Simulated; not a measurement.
The relaxed structure here is a generated cell of Ir: the first start was made by placing the elements on the sites of a structure type, and the end was not matched to a known phase here, so it may be hypothetical. Known forms of Ir include space group No. 225.

One stationary structure of Ir. Level of theory: r2SCAN (plane waves to 500 eV, PAW, scalar-relativistic).

```
CELL_PARAMETERS angstrom
      4.91152     0.00000     0.00000
      0.00000     4.91152     0.00000
      0.00000     0.00000     7.56803
ATOMIC_POSITIONS crystal
  Ir 0.13642 0.13642 0.50000
  Ir 0.63642 0.36358 0.75000
  Ir 0.36358 0.63642 0.25000
  Ir 0.86358 0.86358 0.00000
  Ir 0.14123 0.27306 0.84197
  Ir 0.64123 0.22694 0.40803
  Ir 0.35877 0.77306 0.90803
  Ir 0.85877 0.72694 0.34197
  Ir 0.72694 0.85877 0.65803
  Ir 0.22694 0.64123 0.59197
  Ir 0.77306 0.35877 0.09197
  Ir 0.27306 0.14123 0.15803
```

Find the space group and the Wyckoff positions (tolerance 0.01 Å).

Space group P4₃2₁2 (No. 96); a = b = 4.9115 Å, c = 7.5680 Å, α = β = γ = 90.00°

```json
[
 {"atom": "Ir", "site": "4a", "symmetry": "..2", "x": "0.1364", "y": "0.1364", "z": "0.5000"},
 {"atom": "Ir", "site": "8b", "symmetry": "1", "x": "0.2731", "y": "0.1412", "z": "0.1580"}
]
```

Give the shortest distances between elements (the closest pairs, up to four, under 3.6 Å).

Ir–Ir 2.56 Å.

```json
{
  "volume_per_atom": "15.21 Å³",
  "band_gap": "zero (metallic)",
  "Density of states at the Fermi level": "about 0.81 states/eV/atom (0.05 eV Fermi–Dirac broadening, 8×8×5 k-mesh)"
}
```

No spin polarisation in the result.

The run could not lose the symmetry of its start, so the end can be a saddle point.
